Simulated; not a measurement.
With the unnamed program at the PBE+D3(BJ) level (PAW), Zr in the hexagonal phase (P6/mmm; Zr on 1b, Zr on 2c) relaxes to a = 4.971 Å, c = 3.108 Å.

Electronic character: metallic (no gap).

This is a known high-pressure phase of the composition, computed here at zero pressure and temperature. Symmetry was held in the PBE+D3(BJ) relaxation; whether a distortion lowers the energy is not shown. No spin polarisation was allowed. The pairwise dispersion correction was not fitted to metals. Axis ratios of metals converge slowly with the k-mesh, so a and c are less sure than the volume. Scalar-relativistic: spin–orbit coupling is off unless named, which matters more the heavier the elements.

Potentials: the later of the program's two PAW sets.
